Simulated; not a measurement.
The cell whose phonons are given is a generated cell of Rh: the first start was made by placing the elements on the sites of a structure type, and the end was not matched to a known phase here, so it may be hypothetical. Known forms of Rh include space group No. 225.

Phonons of a relaxed structure of Rh by density-functional perturbation theory (low response-accuracy setting, no LO–TO term) at Γ and zone-boundary points with q components 0 or ½ of the primitive reciprocal vectors. All values below come from PBE (plane waves to 420 eV, PAW, scalar-relativistic). Γ-centred k-mesh 12×12×18, Fermi–Dirac smearing 0.05 eV. The values are rounded to 5 cm⁻¹; in metals and narrow-gap cells they move by 10 % and more with mesh and smearing.

```
Rh
1.0
    4.33786     0.00000     0.00000
   -2.16893     3.75670     0.00000
    0.00000     0.00000     2.65877
Rh
3
Cartesian
  0.00000   0.00000   0.00000
  0.00000   2.50446   1.32939
  2.16893   1.25223   1.32939
```

Space group P6/mmm (No. 191).

```json
[
 {"q": "Γ", "wavenumbers (cm⁻¹; i marks imaginary)": "0 (×3), 115, 125, 130 (×2), 230 (×2)"},
 {"q": "M (½, 0, 0)", "wavenumbers (cm⁻¹; i marks imaginary)": "45, 65, 75, 90, 95 (×2), 175, 210, 245"},
 {"q": "A (0, 0, ½)", "wavenumbers (cm⁻¹; i marks imaginary)": "85 (×2), 105 (×2), 170, 190, 210, 220 (×2)"},
 {"q": "L (½, 0, ½)", "wavenumbers (cm⁻¹; i marks imaginary)": "35i, 105 (×2), 155, 165, 180, 185, 215 (×2)"}
]
```

It is dynamically unstable: imaginary modes at L (½, 0, ½) (35i cm⁻¹).

Following the mode at L (½, 0, ½): The pattern moves Rh by 1.00 (largest amplitude of each element, relative to the largest of all) and lowers the symmetry to Ibam (No. 72) in a cell of 6 atoms. On relaxation it does not go back: it reaches Ibam (No. 72), 0.05 eV/atom below the parent; volume +0.8 %.

This relaxed, hypothetical structure of Rh (not its known fcc form) has the orthorhombic space group Ibam (No. 72), Pearson symbol oI12. Lattice parameters: a = 4.7796 Å, b = 7.0308 Å, c = 5.1963 Å, α = β = γ = 90.00°. Rh1 on 4a sees 10 Rh at 2.598–2.673 Å and 4 Rh at 3.309 Å. Rh2 on 8j is coordinated by 9 Rh at 2.557–2.719 Å and 2 Rh at 3.309 Å (no clear gap to further neighbours). (Neighbours: up to the widest gap in distance over summed covalent radii, below 1.35, at either atom.)
(The calculation used a cell of 6 atoms; values per cell refer to that cell.)

All runs were done without spin polarisation.
